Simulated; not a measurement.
A generated cell, not matched to a known phase here, of CuAu3: P4/mmm (No. 123), tP4; a = b = 2.9246 Å, c = 7.7112 Å, α = β = γ = 90.00°; Au 1a (0.000, 0.000, 0.000); Au 2h (0.500, 0.500, 0.274); Cu 1b (0.000, 0.000, 0.500). Calculation: PBE (plane waves to 420 eV, PAW, scalar-relativistic). Element references, the lowest calculated here: Cu (Fm-3m), Au (Fm-3m).

Task: Give the formation energy of this P4/mmm form of CuAu3 from the elements at the level PBE.

Result: -0.03 eV/atom.

A lower structure of this composition may exist.

Static energies, no anion corrections, no zero-point energy. Values are rounded to 0.01 eV/atom. Not shown to be the ambient phase of their composition (a lower form may be missing, and a cell relaxed within its start's symmetry can be a saddle point): CuAu3 (P4/mmm). Spin-orbit coupling is missing from these energies, which matters for elements this heavy. The compounds carry no spin polarisation.
